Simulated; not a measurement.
## Property card for TlI

TlI (CsCl type, Pm-3m), a = 4.245 Å, b = 4.245 Å, c = 4.245 Å, α = 90.00°, β = 90.00°, γ = 90.00°.

Space group Pm-3m (No. 221), CsCl type; conventional cell a = b = c = 4.2454 Å, α = β = γ = 90.00°.

Method: DFT-r²SCAN+D4 with PAW potentials. Geometry: relaxed at this level of theory. Other levels are named where they apply.

Cell and energy:

```
Quantity                                                      Result
-----------------------------------------------------  -------------
Volume per atom                                             38.26 Å³
Density                                                   7.19 g/cm³
Formation energy from the elements (no fitted shifts)  -0.75 eV/atom
```

Electronic structure:

```
Quantity                                                                            Value
------------------------------------------------  ---------------------------------------
Band gap                                                               2.07 eV (indirect)
Valence-band maximum                              on the Γ–R line, 34 % of the way from Γ
Conduction-band minimum                                                              at R
Smallest direct gap on the standard path                                          2.48 eV
Electron effective mass with spin–orbit coupling                      0.28 mₑ (isotropic)
Hole effective mass                                  0.27, 1.5, 1.5 mₑ (principal values)
Hole effective mass with spin–orbit coupling       0.34, 0.34, 0.46 mₑ (principal values)
HSE06 gap on the r²SCAN+D4 cell                                                   2.38 eV
Gap with spin–orbit coupling                                                      1.20 eV
```

Dielectric response:

```
Quantity                                                                Value
--------------------------------------------------------  -------------------
Electronic dielectric constant ε∞ (DFPT)                                 6.17
Static dielectric constant ε0 (ions relaxed, cell fixed)                 67.2
Born charges (a third of the trace)                       Tl +2.17, I -2.17 e
```

Phonons:

```
Quantity                                                                   Value
--------------------------------------------------  ----------------------------
Highest zone-centre frequency (without LO–TO term)                       25 cm⁻¹
Zone-centre stability                                     no imaginary mode at Γ
Dynamical stability on the path                     stable (no imaginary branch)
Zero-point energy                                                   7.6 meV/atom
Vibrational entropy at 300 K                             68.4 J/(K·mol of atoms)
```

Charges:

```
Item                         Value
-------------  -------------------
Bader charges  Tl +0.62, I -0.62 e
```

The first step of the workflow began from a Materials Project structure, measured or hypothetical; the Crystallography Open Database files this formula in space group No. 221, but the cells were not matched. Whether it is the stable phase at ambient conditions was not checked. The r²SCAN+D4 relaxation kept the symmetry of its start. The references are the lowest solids computed at this level, not always the standard phases. Spin–orbit coupling is left out wherever it is not named.

Potentials: the later of the program's two PAW sets.
